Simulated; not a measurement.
An input:

Input:
```yaml
crystal:
  lattice:
    - [5.0270514528, 0.0, 0.0]
    - [0.0, 6.1788570975, 0.0]
    - [0.0, 0.0, 3.7787412124]
  atoms:
    - { symbol: Cu, position: [0.0, 0.0, 0.0] }
    - { symbol: Cu, position: [0.5, 0.5, 0.5] }
    - { symbol: Se, position: [0.1851589885, 0.3856401597, 0.0] }
    - { symbol: Se, position: [0.8148410115, 0.6143598403, 0.0] }
    - { symbol: Se, position: [0.6851589885, 0.1143598403, 0.5] }
    - { symbol: Se, position: [0.3148410115, 0.8856401597, 0.5] }
kpoints:
  mp_grid: { grid: [8, 7, 11] }
hamiltonian:
  xc: r2scan
  pseudopotentials: { paw: { folder: ./paw }, kind: paw }
scf:
  occupations: { method: gaussian, width: 0.05 }
relax:
  f_tol: 0.01
  max_steps: 60
  cell: { stress_tol: 0.015 }
output: { eigenvalues: true }
```

Q: How many symmetry operations and irreducible k-points will the run report?

A: 8 operations, 120 of 616 k-points.

Q: With a cutoff of 500 eV, how many plane waves at Γ?

A: 2989.

It took around 9 core-minutes (rough) on shared server cores.

Space group Pnnm. The first step of the workflow began from a Materials Project structure, measured or hypothetical; the Crystallography Open Database files this formula in space group No. 58, but the cells were not matched. Whether it is the stable phase at ambient conditions was not checked. The r²SCAN relaxation kept the symmetry of its start; whether a distortion lowers the energy is not shown. The run is not spin-polarised.

Potentials: the earlier of the program's two PAW sets. The files were generated under PBE; for other functionals the program regenerates the frozen cores, and for LDA and PBEsol the local potential too.

The program is a plane-wave DFT code.
